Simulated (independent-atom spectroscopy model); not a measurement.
## Ba₂TaBiO₆: ion backscattering

Material: Ba₂TaBiO₆, density 7.771 g/cm³ (from a DFT-relaxed cell). Simulated ion backscattering from a thin film (Rutherford cross sections with L'Ecuyer screening, mean atomic weights, no energy loss or resonances); ideal resolution, and atoms about as light as the ion give no peak.

Input settings:

```yaml
task: "rbs"
elements: ["Ba", "Ta", "Bi", "O"]
counts: [2, 1, 1, 6]
density: 7.771   # g/cm^3
ion: "He"
ion_energy: 2.0   # MeV
scattering_angle: 120   # deg
```

Conditions: 2 MeV ⁴He ions, scattering angle 120°.

| energy (keV) | assignment | relative intensity | kinematic factor | cross section (b/sr) |
| --- | --- | --- | --- | --- |
| 927 | O | 5.3 | 0.4635 | 0.137 |
| 1832 | Ba | 91.7 | 0.9162 | 7.14 |
| 1872 | Ta | 77.6 | 0.9358 | 12.1 |
| 1888 | Bi | 100.0 | 0.9442 | 15.6 |

Q: How do the shares of the listed intensity compare with the atomic fractions?

A: Bi: 36.4 % of the intensity, 10.0 % of the atoms; Ba: 33.4 % of the intensity, 20.0 % of the atoms; Ta: 28.3 % of the intensity, 10.0 % of the atoms; O: 1.9 % of the intensity, 60.0 % of the atoms. The Rutherford cross section grows roughly as Z².
